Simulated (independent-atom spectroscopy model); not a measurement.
# X-ray reflectivity of PbS / InP

Calculated: specular X-ray reflectivity by Parratt recursion with Névot-Croce roughness and Henke factors; no beam divergence or background; θ is the grazing angle of incidence, not 2θ. Photon energy 8047.8 eV; layers from the top.

```
layer  density (g/cm³)  thickness (nm)  roughness of its top (nm)
  PbS             7.42            22.5                       0.57
  InP             4.81       substrate                       0.89
```

```
θ (°)  log₁₀ R
 0.09    -0.02
 0.13    -0.04
 0.17    -0.05
 0.21    -0.07
 0.25    -0.09
 0.29    -0.13
 0.33    -0.23
 0.37    -0.56
 0.41    -1.15
 0.45    -1.18
 0.49    -1.51
 0.53    -1.92
 0.57    -1.87
 0.61    -1.93
 0.65    -2.24
 0.69    -2.54
 0.73    -2.48
 0.77    -2.47
 0.81    -2.68
 0.85    -2.99
 0.89    -3.02
 0.93    -2.95
 0.97    -3.05
 1.01    -3.30
 1.05    -3.48
 1.09    -3.43
 1.13    -3.42
 1.17    -3.57
 1.21    -3.80
 1.25    -3.88
 1.29    -3.84
 1.33    -3.88
 1.37    -4.04
 1.41    -4.22
 1.45    -4.26
 1.49    -4.25
 1.53    -4.32
 1.57    -4.48
 1.61    -4.62
 1.65    -4.64
 1.69    -4.66
 1.73    -4.75
 1.77    -4.89
 1.81    -5.00
 1.85    -5.03
 1.89    -5.07
 1.93    -5.17
 1.97    -5.30
 2.01    -5.38
 2.05    -5.43
 2.09    -5.49
 2.13    -5.59
 2.17    -5.70
 2.21    -5.78
 2.25    -5.83
 2.29    -5.91
 2.33    -6.01
 2.37    -6.11
 2.41    -6.19
 2.45    -6.25
```

The reflectivity stays below one half from 0.37° on. Away from its ends the grid shows 5 minima deeper than 0.02 in log₁₀ R, and log₁₀ R is -6.3 at 2.45°.
